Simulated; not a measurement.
Given:

CoPtO2:
```
CELL_PARAMETERS angstrom
      1.41029     0.81423     5.93335
     -1.41029     0.81423     5.93335
      0.00000    -1.62846     5.93335
ATOMIC_POSITIONS crystal
  Co 0.50000 0.50000 0.50000
  Pt 0.00000 0.00000 0.00000
  O  0.88765 0.88765 0.88765
  O  0.11235 0.11235 0.11235
```

This is the r²SCAN-relaxed structure.

Q: All from r²SCAN in a plane-wave PAW code, unless another level is named. Give the electronic character.

A: metallic (no gap).

Q: Next, the formation energy from the elements (no fitted shifts)?

A: -1.05 eV/atom.

Q: And the density of states at the Fermi level?

A: 0.09 states/eV per atom (mean over ±0.08 eV).

Space group R-3m. The cell was relaxed with r²SCAN under the symmetry of its start. The run is not spin-polarised. No Hubbard U is applied. Without spin polarisation and U, an open-shell compound can come out a false metal. The references are the lowest solids computed at this level, not always the standard phases (solids in place of the gases). Spin–orbit coupling is left out wherever it is not named.

Potentials: the earlier of the program's two PAW sets.
